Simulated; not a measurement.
Computed with DFT PBE, scalar-relativistic, plane waves, PAW.

Plane waves to 420 eV, a k mesh through Γ of 10×10×10 on the computed 6-atom cell and Gaussian smearing (0.10 eV); no spin polarisation.

```yaml
crystal:
  lattice:
    - [0.00000, 3.48868, 3.48868]
    - [3.48868, 0.00000, 3.48868]
    - [3.48868, 3.48868, 0.00000]
  atoms:
    - { symbol: Zr, position: [0.00000, 0.00000, 0.00000] }
    - { symbol: Ti, position: [0.75000, 0.75000, 0.75000] }
    - { symbol: Au, position: [0.38904, 0.38904, 0.38904] }
    - { symbol: Au, position: [0.83287, 0.38904, 0.38904] }
    - { symbol: Au, position: [0.38904, 0.38904, 0.83287] }
    - { symbol: Au, position: [0.38904, 0.83287, 0.38904] }
```

Is this geometry at equilibrium? Which atom feels the largest force?

It isn't. Atom 3 (Au) feels (-15.12, -15.12, -15.12) eV/Å, 26.189 eV/Å in size, and symmetry-related atoms feel the same size.

Give all forces and the stress.

| atom | Fx | Fy | Fz |
| --- | --- | --- | --- |
| Zr1 | 0.000 | 0.000 | 0.000 |
| Ti2 | 0.000 | 0.000 | 0.000 |
| Au3 | -15.120 | -15.120 | -15.120 |
| Au4 | -15.120 | 15.120 | 15.120 |
| Au5 | 15.120 | 15.120 | -15.120 |
| Au6 | 15.120 | -15.120 | 15.120 |
Stress (GPa, compression positive):
```
127.42   0.00   0.00
  0.00 127.42   0.00
  0.00   0.00 127.42
```

Spin–orbit coupling is left out, which can shift energies with elements as heavy as these. Spin polarisation was left out, and a magnetic state may lie lower. Some atoms are far too close here, so the PAW spheres overlap strongly and the numbers are rough.

Cost: the PBE single point behind this (6 atoms in its input) took 40 s of wall time on one thread (processor not recorded). The command was `dft run input.yaml --threads 1 --pin off --max-ram 1331MiB --backend cpu --events-out ev --progress --plain --runs-dir out`. The program was a development build.
